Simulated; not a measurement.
Data:

Li2O:
```
CELL_PARAMETERS angstrom
      0.00000     2.28637     2.28637
      2.28637     0.00000     2.28637
      2.28637     2.28637     0.00000
ATOMIC_POSITIONS crystal
  O  0.00000 0.00000 0.00000
  Li 0.25000 0.25000 0.25000
  Li 0.75000 0.75000 0.75000
```

This is the r²SCAN-relaxed structure.

All from the unnamed program at the r²SCAN level (PAW), unless another level is named. Give the Bader charges.

O -1.73, Li +0.87 e.

Space group Fm-3m (anti-fluorite). The cell was relaxed with r²SCAN under the symmetry of its start.

Potentials: the later of the program's two PAW sets.
